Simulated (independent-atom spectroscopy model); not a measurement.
Simulated ion backscattering from a thin film (Rutherford cross sections with L'Ecuyer screening, mean atomic weights, no energy loss or resonances); ideal resolution, and atoms about as light as the ion give no peak. Conditions: 2 MeV ⁴He ions, scattering angle 160°.

**Question.** Which composition gives this spectrum?

```
energy (keV)  relative intensity
         521                 1.4
        1474                78.1
        1514               100.0
```

In this model the signal per atom, relative to the largest, is 0.0432 for the peak at 521, 0.781 for the peak at 1474, 1.00 for the peak at 1514.

A. V₃Fe₃C
B. V₂Fe₃C
C. V₂Fe₆C
D. V₂Fe₄C

**Answer.** A. Assignments: 521 C, 1474 V, 1514 Fe. Intensity over signal per atom gives C 1.4/0.0432 ≈ 33, V 78.1/0.781 ≈ 100, Fe 100.0/1.00 ≈ 100, in the ratio 1 : 3 : 3.
